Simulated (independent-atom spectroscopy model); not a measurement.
**X-ray reflectivity of Si₃N₄ / AlN / Sc / TiSi₂ / GaN**

Simulated: specular X-ray reflectivity by Parratt recursion with Névot-Croce roughness and Henke factors; no beam divergence or background; θ is the grazing angle of incidence, not 2θ. Photon energy 8047.8 eV; layers from the top.

```tsv
layer	density (g/cm³)	thickness (nm)	roughness of its top (nm)
Si₃N₄	2.89	19.8	0.6
AlN	2.92	45.9	0.38
Sc	2.67	18.8	0.18
TiSi₂	3.81	14	0.58
GaN	6.15	substrate	0.1
```

(θ (°), log₁₀ R): (0.060, 0.00), (0.070, 0.00), (0.080, 0.00), (0.090, -0.01), (0.100, -0.01), (0.110, -0.01), (0.120, -0.01), (0.130, -0.01), (0.140, -0.01), (0.150, -0.01), (0.160, -0.01), (0.170, -0.01), (0.180, -0.01), (0.190, -0.02), (0.200, -0.02), (0.210, -0.02), (0.220, -0.02), (0.230, -0.03), (0.240, -0.05), (0.250, -0.21), (0.260, -0.89), (0.270, -0.30), (0.280, -1.84), (0.290, -0.34), (0.300, -0.87), (0.310, -0.61), (0.320, -0.71), (0.330, -0.85), (0.340, -0.77), (0.350, -3.02), (0.360, -1.15), (0.370, -1.24), (0.380, -3.29), (0.390, -1.44), (0.400, -1.21), (0.410, -1.68), (0.420, -2.60), (0.430, -1.49), (0.440, -1.42), (0.450, -1.97), (0.460, -3.19), (0.470, -1.90), (0.480, -1.85), (0.490, -2.41), (0.500, -2.74), (0.510, -2.18), (0.520, -2.26), (0.530, -2.86), (0.540, -2.64), (0.550, -2.32), (0.560, -2.49), (0.570, -2.97), (0.580, -2.62), (0.590, -2.45), (0.600, -2.83), (0.610, -3.41), (0.620, -2.53), (0.630, -2.31), (0.640, -2.58), (0.650, -4.12)

The reflectivity stays below one half from 0.26° on. Away from its ends the grid shows 12 minima deeper than 0.02 in log₁₀ R, and log₁₀ R is -4.1 at 0.65°.
